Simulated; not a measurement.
An input:

Input:
```yaml
crystal:
  lattice:
    - [0.0, 2.9231878235, 2.9231878235]
    - [2.9231878235, 0.0, 2.9231878235]
    - [2.9231878235, 2.9231878235, 0.0]
  atoms:
    - { symbol: Ni, position: [0.0, 0.0, 0.0] }
    - { symbol: Ni, position: [0.25, 0.25, 0.25] }
    - { symbol: Al, position: [0.5, 0.5, 0.5] }
    - { symbol: Al, position: [0.75, 0.75, 0.75] }
kpoints:
  mp_grid: { grid: [12, 12, 12] }
  band_path:
    path:
      - [[0.0, 0.0, 0.0], [0.5, 0.0, 0.5], [0.625, 0.25, 0.625]]  # Γ-X-U
      - [[0.375, 0.375, 0.75], [0.0, 0.0, 0.0], [0.5, 0.5, 0.5], [0.5, 0.25, 0.75], [0.5, 0.0, 0.5]]  # K-Γ-L-W-X
    npoints: 18
basis: { xc_grid: 2 }
hamiltonian:
  xc: pbe
  pseudopotentials: { paw: { folder: ./paw }, kind: paw }
scf:
  n_extra_bands: 8
  convergence: { dr2_threshold: 0.0000000001 }
  occupations: { method: gaussian, width: 0.1 }
checkpoint: { write: metal.run }
output:
  forces: true
  stress: true
  eigenvalues: true
  cutoff_correction: 700 eV
  dos:
    e_range: [-15.0, 12.0]
    de: 0.05
    nscf_kmesh: { grid: [18, 18, 18] }
    projected: { site_lists: { cell: [Al, Ni] } }
```

How many symmetry operations and irreducible k-points will the run report?

48 operations, 72 of 1728 k-points.

With a cutoff of 420 eV, how many plane waves at Γ?

941.

It took very roughly 18 core-seconds on shared server cores.

Space group Fd-3m. The start of the workflow was typed in or built on a structure type; neither database checked (COD, Materials Project) lists it. It is not the phase usual at ambient conditions (space group No. 221). Symmetry was held in the PBE relaxation; its stability against distortions is not shown here. No spin polarisation was allowed.

Potentials: the earlier of the program's two PAW sets.

The program is a plane-wave DFT code.
